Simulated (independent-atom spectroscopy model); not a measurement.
## X-ray reflectivity of BaTiO₃ / InP

Calculated: specular X-ray reflectivity by Parratt recursion with Névot-Croce roughness and Henke factors; no beam divergence or background; θ is the grazing angle of incidence, not 2θ. Photon energy 8047.8 eV; layers from the top.

| layer | density (g/cm³) | thickness (nm) | roughness of its top (nm) |
| --- | --- | --- | --- |
| BaTiO₃ | 5.45 | 14.6 | 0.27 |
| InP | 4.81 | substrate | 0.22 |

(θ (°), log₁₀ R): (0.100, -0.03), (0.150, -0.05), (0.200, -0.08), (0.250, -0.12), (0.300, -0.29), (0.350, -0.74), (0.400, -1.26), (0.450, -1.65), (0.500, -1.80), (0.550, -1.93), (0.600, -2.15), (0.650, -2.41), (0.700, -2.60), (0.750, -2.67), (0.800, -2.71), (0.850, -2.82), (0.900, -3.01), (0.950, -3.20), (1.000, -3.29), (1.050, -3.29), (1.100, -3.32), (1.150, -3.43), (1.200, -3.60), (1.250, -3.75), (1.300, -3.79), (1.350, -3.78), (1.400, -3.80), (1.450, -3.90), (1.500, -4.06), (1.550, -4.19), (1.600, -4.21), (1.650, -4.18), (1.700, -4.20), (1.750, -4.30), (1.800, -4.46), (1.850, -4.58), (1.900, -4.58), (1.950, -4.54), (2.000, -4.55), (2.050, -4.65)

The reflectivity stays below one half from 0.35° on. Away from its ends the grid shows 2 minima deeper than 0.02 in log₁₀ R, and log₁₀ R is -4.7 at 2.05°.
